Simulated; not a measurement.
Given:

NaF:
```cif
data_F2Na2
_chemical_formula_sum 'Na2 F2'
_space_group_name_H-M_alt 'P 1'
_space_group_IT_number 1
_cell_length_a 3.89224
_cell_length_b 3.89224
_cell_length_c 4.58455
_cell_angle_alpha 90.000
_cell_angle_beta 90.000
_cell_angle_gamma 120.000
loop_
_space_group_symop_operation_xyz
  'x, y, z'
loop_
_atom_site_label
_atom_site_type_symbol
_atom_site_fract_x
_atom_site_fract_y
_atom_site_fract_z
_atom_site_occupancy
Na1 Na 0.33333 0.66667 0.75000 1
F1 F 0.66667 0.33333 0.75000 1
Na2 Na 0.66667 0.33333 0.25000 1
F2 F 0.33333 0.66667 0.25000 1
```

This is the PBEsol-relaxed structure.

### Question
All from DFT-PBEsol with PAW potentials, unless another level is named. Estimate the Born charges (a third of the trace).

### Answer
Na +0.98, F -0.98 e.

### Question
Next, the static dielectric constant ε0 (ions relaxed, cell fixed)?

### Answer
3.72 (xx = yy), 4.35 (zz).

### Question
Predict the electronic dielectric constant ε∞ (DFPT).

### Answer
1.75 (xx = yy), 1.75 (zz).

Space group P6_3/mmc. The start of the workflow was typed in or built on a structure type; neither database checked (COD, Materials Project) lists it. It is not the phase usual at ambient conditions (space group No. 225). Symmetry was held in the PBEsol relaxation; phonons on a q-mesh show no instability.

Potentials: the later of the program's two PAW sets.
